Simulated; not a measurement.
With DFT-HSE06 with PAW potentials, MgTe in the NiAs type structure (P6_3/mmc) relaxes to a = 4.199 Å, c = 6.838 Å. Mg has 6 nearest neighbours from 2.97 Å (octahedral); Te has 6 nearest neighbours from 2.97 Å (trigonal prismatic).

The Kohn–Sham gap is 1.50 eV (indirect). The valence maximum lies at Γ and the conduction minimum at K (2 equivalent valleys). Gap from HSE06 with spin–orbit coupling: 1.24 eV (at the special points and the edges found without it).

An equation-of-state fit gives a bulk modulus of 50.6 GPa. Bader charges are Mg +1.63, Te -1.63 e.

The cell is a constructed one: a structure type filled with these elements; the Crystallography Open Database copy checked does not list it. COD files the formula under space group No. 186. Whether it is the stable phase at ambient conditions was not checked. The HSE06 relaxation kept the symmetry of its start; whether a distortion lowers the energy is not shown. The hybrid was solved on a coarse mesh, the path and, where they were found, the r²SCAN edge points; its band edges are the extreme levels among these. Spin–orbit coupling is left out wherever it is not named.

Potentials: the later of the program's two PAW sets.
